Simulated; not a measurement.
# Is this La2Ir structure a true minimum?

The structure comes from a generated guess, relaxed at this level; another structure or a mixture of phases may lie lower.

These are results of an electronic-structure code, DFT PBE, scalar-relativistic, plane waves, PAW, not measurements. Settings: cutoff 420 eV, Γ-centred mesh 12×12×8 on the computed 3-atom cell, Gaussian smearing of 0.10 eV; no spin polarisation.

The cell below (3 atoms, space group P-3m1 (No. 164)) is relaxed within its symmetry.

```xyz
3
Lattice="4.2688 0.0000 0.0000 -2.1344 3.6969 0.0000 0.0000 0.0000 6.7211" Properties=species:S:1:pos:R:3 pbc="T T T"
La    0.0000    2.4646    1.4872
La    2.1344    1.2323    5.2339
Ir    0.0000    0.0000    0.0000
```

For the test a repeat of it with 6 atoms (edges 4.27, 4.27, 13.44 Å) was strained at random (σ = 1.5 % a component), the atoms were moved at random (σ = 0.05 Å), and all was relaxed again on a coarse 6×6×2 mesh (in the run’s order of axes) with 0.20 eV smearing, with no symmetry imposed.

Spin–orbit coupling, which can matter for Ir, is left out.

Q: Does it come back?

A: It returns, within 1 meV/atom of the unmoved cell on that mesh and with the same symmetry when read at 0.1 Å (P-1 at 0.01 Å, so small strains and shifts remain). So it is stable against the distortions that fit this cell and that this random move excites. Modes that don't fit the cell aren't tested.

Wall time of the runs, where recorded: PBE single point (6 atoms), 8.2 s; PBE cell relaxation (2 runs, 3 to 6 atoms), 2.4 to 4.4 min each. They ran on one thread of Arm Neoverse V1. Launch command: `dft run input.yaml --threads 1 --pin off --max-ram 2048MiB --backend cpu --events-out ev --progress --plain --runs-dir out`. This isn't a like-for-like benchmark. The hosts were shared, and the program was a development build.
